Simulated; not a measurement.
Zr₃TiO₈ (P-43m) at 2 levels of theory

One geometry, relaxed with PBE; plane waves with PAW potentials, scalar-relativistic. No spin polarisation. Gaps are the least over mesh and band path; pressure is positive in compression.

```
CELL_PARAMETERS angstrom
5.10821 0.00000 0.00000
0.00000 5.10821 0.00000
0.00000 0.00000 5.10821
ATOMIC_POSITIONS crystal
Zr 0.50000 0.50000 0.00000
Zr 0.50000 0.00000 0.50000
Zr 0.00000 0.50000 0.50000
Ti 0.00000 0.00000 0.00000
O 0.21089 0.21089 0.21089
O 0.78911 0.78911 0.21089
O 0.29426 0.29426 0.70574
O 0.70574 0.70574 0.70574
O 0.29426 0.70574 0.29426
O 0.70574 0.29426 0.29426
O 0.21089 0.78911 0.78911
O 0.78911 0.21089 0.78911
```

```csv
level,cutoff (eV),k mesh,gap (eV),pressure (GPa)
PBE,420,6×6×6,3.41,0.0
```

Question: What comes out on the same cell with r2SCAN?

Answer:
| level | cutoff (eV) | k mesh | gap (eV) | pressure (GPa) |
| --- | --- | --- | --- | --- |
| r2SCAN | 500 | 6×6×6 | 3.85 | -4.2 |

The cell was found from a structure generator's guess, not taken from experiment.

Timing: 3 of the runs behind this (inputs of 12 atoms) took 27 to 73 s of wall time each, on 4 threads of Intel Xeon at 2.5 GHz (Skylake/Cascade Lake). The hosts were shared, and the program was a development build.
